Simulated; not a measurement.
Screening note. A thin piezoelectric film on a fast substrate raises the frequency that a given finger pitch reaches and keeps the wave at the surface.

The reference row is α-quartz SiO2. Isotropic (polycrystal) averages. Wavelength 0.8 μm (twice a pitch of 0.4 μm); target 3.5 GHz. All rows have a gap at this level.

Levels of theory: v_l, v_t: r²SCAN, elastic tensor, Hill average; density: r²SCAN, relaxed cell.

Model phases, started by placing the elements on a structure type or from a typed cell, with no claim that they are known: MgS (wurtzite). Runs started from generated or typed cells of the structure named: MgO; SnO2; Mg2Si. No claim is made that these are known or stable phases: Mg2ZnO3 (P-3m1, hP6); MgCdS2 (P4/mmm, tP4). Over 15 meV/atom above the lowest phase of their formula at hand: MgS (wurtzite) (22 meV/atom, r²SCAN). Run without spin polarisation: FeS2. Spin–orbit coupling is left out unless named.

| crystal | v_l (km/s) | v_t (km/s) | density (g/cm³) |
|---|---|---|---|
| MgS (wurtzite) | 6.52 | 3.18 | 2.06 |
| MgO (rock salt) | 9.82 | 6.12 | 3.60 |
| MgF2 (rutile) | 7.48 | 4.15 | 3.18 |
| SnO2 (rutile) | 7.00 | 3.77 | 6.90 |
| KMgF3 (cubic perovskite) | 6.80 | 4.03 | 3.17 |
| Mg2Si (Fm-3m) | 7.95 | 5.05 | 2.00 |
| α-quartz SiO2, reference | 6.07 | 4.09 | 2.64 |
| Mg2ZnO3 (P-3m1, hP6) | 8.12 | 4.68 | 4.75 |
| FeS2 (Pa-3) | 8.31 | 5.36 | 5.05 |
| MgH2 (rutile) | 8.44 | 5.11 | 1.45 |
| MgCdS2 (P4/mmm, tP4) | 5.71 | 3.23 | 4.36 |

Working rules: ν = (v_l² − 2v_t²)/(2(v_l² − v_t²)); v_R ≈ v_t (0.87 + 1.12ν)/(1 + ν); f = v_R/wavelength; pitch = v_R/2f.

**Question.** Compute Poisson ratio, Rayleigh speed, frequency and pitch for the target for MgF2, showing the steps.

**Answer.** 
ν = (7.48² − 2 × 4.15²)/(2 × (7.48² − 4.15²)) = 0.278; v_R = 4.15 × (0.87 + 1.12 × 0.278)/(1 + 0.278) = 3.836 km/s; f = 3.836/0.8 = 4.80 GHz; pitch for the target: 500 × 3.836/3.5 = 548 nm.

**Question.** Which order results for Rayleigh speed (highest first)?

**Answer.** The same steps for every row:

| crystal | Poisson ratio | Rayleigh speed (km/s) | frequency (GHz) | pitch for the target (nm) |
|---|---|---|---|---|
| MgS (wurtzite) | 0.344 | 2.970 | 3.71 | 424 |
| MgO (rock salt) | 0.182 | 5.560 | 6.95 | 794 |
| MgF2 (rutile) | 0.278 | 3.836 | 4.80 | 548 |
| SnO2 (rutile) | 0.296 | 3.495 | 4.37 | 499 |
| KMgF3 (cubic perovskite) | 0.229 | 3.694 | 4.62 | 528 |
| Mg2Si (Fm-3m) | 0.162 | 4.570 | 5.71 | 653 |
| α-quartz SiO2, reference | 0.084 | 3.638 | 4.55 | 520 |
| Mg2ZnO3 (P-3m1, hP6) | 0.251 | 4.306 | 5.38 | 615 |
| FeS2 (Pa-3) | 0.144 | 4.832 | 6.04 | 690 |
| MgH2 (rutile) | 0.211 | 4.668 | 5.84 | 667 |
| MgCdS2 (P4/mmm, tP4) | 0.265 | 2.979 | 3.72 | 426 |

By Rayleigh speed (highest first): MgO (5.560 ± 0.22), FeS2 (4.832 ± 0.18) ≈ MgH2 (4.668 ± 0.18) ≈ Mg2Si (4.570 ± 0.18), Mg2ZnO3 (P-3m1, hP6) (4.306 ± 0.17), MgF2 (3.836 ± 0.15) ≈ KMgF3 (3.694 ± 0.15) ≈ α-quartz SiO2 (3.638 ± 0.14) ≈ SnO2 (3.495 ± 0.14), MgCdS2 (P4/mmm, tP4) (2.979 ± 0.12) ≈ MgS (wurtzite) (2.970 ± 0.12). The ± follows from allowances picked for this note (v_l 3 %, v_t 3 %, 3 % for the model), carried to first order and added in quadrature; ≈ joins neighbours closer than their two ± added in quadrature. At the edge of that rule, so that a last digit could turn the call: Mg2ZnO3 (P-3m1, hP6) and Mg2Si; α-quartz SiO2 and MgF2. 5 of the 10 others clearly beat the reference on this figure.

**Question.** How does Rayleigh speed go with density in this set, and what is the usual reason?

**Answer.** The usual expectation is that Rayleigh speed falls with density (speed goes as √(modulus/density), and light-element solids have the best ratio). These rows show no such trend (rank correlation −0.02 over 11 rows); without FeS2 it is −0.22.

Single-crystal speeds depend on cut and direction, and the film changes the speed. Where several phases of a formula are at hand, those over 0.1 eV/atom above the lowest were not drawn (by r²SCAN where it compared them, else by the largest value; a layered or molecular lowest phase counts only with a dispersion term); other phases could lie lower still. The rows are a sample of crystals with v_t over 3 km/s, picked without regard to agreement with measurement. Limits of the draw: gap over 0.3 eV, v_l over 1.45 v_t, v_t over 3 km/s; for moduli and speeds, an anisotropy index under 2.5, no layered crystals; no unfamiliar magnets, and cubic perovskites only if shown or known to be stable. As a rule kept out of such tables: 4f compounds, open-shell compounds run without a Hubbard term, cells found unstable in the tests at hand, cells close to a higher symmetry, and runs set to a pressure or over 12 % in volume from the crystal's fullest run.
